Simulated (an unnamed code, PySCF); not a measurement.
### Question
Find candidates with atomisation energy De 82 to 100 kcal/mol (CCSD(T)/CBS(def2-TZVPPD,def2-QZVPPD), the unnamed code); dipole moment 2.2 to 3.2 D (PBE/def2-TZVPD, PySCF).

### Answer
One answer among several that fit: 

| substance | atomisation energy De | dipole moment | conditions |
|---|---|---|---|
| ClSn (SMILES [Cl][Sn], multiplicity 2) | 91.1 kcal/mol | 2.55 D | geometry B3LYP-D3(BJ)/def2-TZVP (unnamed code). Frozen core, no spin-orbit coupling; gas phase, geometry B3LYP-D3(BJ)/def2-TZVP |

Stability and synthesis are not judged here.
